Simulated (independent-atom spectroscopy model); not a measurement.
Calculated thin-foil intensities (RBEB ionisation, xraylib yields and rates) for an ideal detector. Only a fixed set of main lines is modelled (Kα, Kβ; from Sc Lℓ, Lη, Lα, Lβ1-4,6,15, Lγ1-3; from Gd Mα and Mβ, which are rough), and Siegbahn partners within 80 eV are merged at their weighted mean. Lines under 0.5 % are left out. Conditions: 300 keV beam, spectrum up to 40 keV.

Problem. Every element of the compound shows at least one peak. Which elements are present, and in what ratio?

| energy (keV) | relative intensity |
| --- | --- |
| 0.884 | 2.5 |
| 0.907 | 0.90 |
| 1.012 | 44.9 |
| 1.035 | 17.5 |
| 1.107 | 2.3 |
| 1.254 | 70.3 |
| 3.188 | 3.8 |
| 3.437 | 1.3 |
| 3.604 | 100.0 |
| 3.844 | 43.8 |
| 3.915 | 16.8 |
| 3.980 | 0.78 |
| 4.101 | 12.6 |
| 4.349 | 5.6 |
| 4.600 | 3.4 |
| 8.631 | 44.6 |
| 9.572 | 6.1 |
| 26.111 | 10.0 |
| 26.359 | 18.7 |
| 29.710 | 5.3 |
| 30.393 | 1.0 |

In this model the signal per atom, relative to the largest, is 0.897 for the peak at 1.012, 0.703 for the peak at 1.254, 1.00 for the peak at 3.604.

Solution. Mg₂ZnSb₂. Assignments: 0.884 Zn Lℓ, 0.907 Zn Lη, 1.012 Zn Lα1,2, 1.035 Zn Lβ1, 1.107 Zn Lβ3,4, 1.254 Mg Kα1,2, 3.188 Sb Lℓ, 3.437 Sb Lη, 3.604 Sb Lα1,2, 3.844 Sb Lβ1, 3.915 Sb Lβ3,4, 3.980 Sb Lβ6, 4.101 Sb Lβ2,15, 4.349 Sb Lγ1, 4.600 Sb Lγ2,3, 8.631 Zn Kα1,2, 9.572 Zn Kβ1,3, 26.111 Sb Kα2, 26.359 Sb Kα1, 29.710 Sb Kβ1,3, 30.393 Sb Kβ2. Intensity over signal per atom gives Zn 44.9/0.897 ≈ 50, Mg 70.3/0.703 ≈ 100, Sb 100.0/1.00 ≈ 100, in the ratio 1 : 2 : 2.
